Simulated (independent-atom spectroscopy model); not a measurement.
**Data sheet for Zr from an independent-atom model**

Density 6.51 g/cm³ (nominal value); formula mass 91.2 g/mol; mass fractions Zr 100.0 %.

**Photoelectron survey.** Peak areas are calculated for a homogeneous solid (computed cross sections, dipole angular factors, TPP-2M paths, tabulated binding energies of the elements, no chemical shifts). The TPP-2M gap parameter is set to 0, which shortens the paths if the solid is an insulator. At this photon energy non-dipole terms are ignored and TPP-2M is extrapolated. Listed are full shells bound by more than 14 eV, with kinetic energy above 150 eV and area above 1 % of the strongest (a doublet is listed only if both partners pass the cuts on binding and kinetic energy, and then whole if its stronger partner passes 1 %); Auger lines and the 2s levels of N, O and F are left out, and shallow levels are bands in real solids.

Conditions: photon energy 5414.7 eV, 54.7° between source and analyser.

| binding energy (eV) | assignment | relative intensity |
| --- | --- | --- |
| 27.1 | Zr 4p3/2 | 2.8 |
| 28.5 | Zr 4p1/2 | 1.5 |
| 50.6 | Zr 4s | 2.8 |
| 178.8 | Zr 3d5/2 | 4.1 |
| 181.1 | Zr 3d3/2 | 2.9 |
| 329.8 | Zr 3p3/2 | 20.1 |
| 343.5 | Zr 3p1/2 | 11.1 |
| 430.3 | Zr 3s | 16.1 |
| 2223.0 | Zr 2p3/2 | 100.0 |
| 2307.0 | Zr 2p1/2 | 54.0 |
| 2532.0 | Zr 2s | 56.5 |

**Electron mean free paths.** Computed with TPP-2M (inelastic) and free-atom Dirac partial waves (elastic, transport); the effective attenuation length for overlayers is L = λ(1 − 0.738 ω) with albedo ω = λ/(λ + λ_tr). The TPP-2M gap parameter is set to 0, which shortens the paths if the solid is an insulator. Both formulas are extrapolated above 2 keV.

TPP-2M valence count per formula unit: 4; free-electron plasmon energy 15.4 eV.

```
energy (eV)  inelastic λ (nm)  elastic (nm)  transport (nm)  albedo  attenuation length (nm)
        100             0.546         0.206           0.918   0.373                    0.396
        300             0.949         0.410            1.58   0.375                    0.686
       1000              2.22         0.792            5.14   0.301                     1.72
       1740              3.40          1.09            10.3   0.247                     2.78
       3000              5.26          1.52            21.8   0.194                     4.51
       5000              8.01          2.10            45.9   0.149                     7.13
       8000              11.9          2.90            94.2   0.112                     10.9
       9150              13.3          3.17             116   0.103                     12.3
```
